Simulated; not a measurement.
**Ge2Sb2Te5: computed property card**

Ge2Sb2Te5:
```xyz
9
Lattice="4.2450 0.0000 0.0000 -2.1225 3.6763 0.0000 0.0000 0.0000 17.3326" Properties=species:S:1:pos:R:3 pbc="T T T"
Te     0.0000     0.0000    17.2780
Sb     0.0000     2.4508     1.6914
Te     2.1225     1.2254     3.6151
Sb     0.0000     0.0000     5.6489
Te     0.0000     2.4508     7.3538
Te     2.1225     1.2254     9.9619
Ge     0.0000     0.0000    11.3945
Te     0.0000     2.4508    13.6241
Ge     2.1225     1.2254    15.0757
```

Space group P3m1 (No. 156); conventional cell a = 4.245 Å, b = 4.245 Å, c = 17.333 Å, α = 90.00°, β = 90.00°, γ = 120.00°.

Method: the unnamed program at the PBE+D3(BJ) level (PAW). Geometry: relaxed at this level of theory. Other levels are named where they apply.

Cell and energy:

```yaml
volume_per_atom: 30.05 Å³
density: 6.30 g/cm³
Formation energy from the elements (no fitted shifts): -0.11 eV/atom
```

Electronic structure:

```yaml
band_gap: 0.21 eV (indirect)
valence_band_maximum: off the standard path, at k = (0.000, 0.154, -0.012) in fractions of the reciprocal vectors
conduction_band_minimum: on the K–Γ line, 94 % of the way from K (6 equivalent valleys)
smallest_direct_gap_on_the_standard_path: 0.24 eV
electron_effective_mass: 0.050, 0.12, 6.0 mₑ (principal values)
hole_effective_mass: 0.066, 0.074, 2.5 mₑ (principal values)
```

The start of the workflow was typed in or built on a structure type; neither database checked (COD, Materials Project) lists it. It is not the phase usual at ambient conditions (space group No. 164). Symmetry was held in the PBE+D3(BJ) relaxation; whether a distortion lowers the energy is not shown. The references are the lowest solids computed at this level, not always the standard phases. Spin–orbit coupling is left out wherever it is not named.

Potentials: the earlier of the program's two PAW sets.
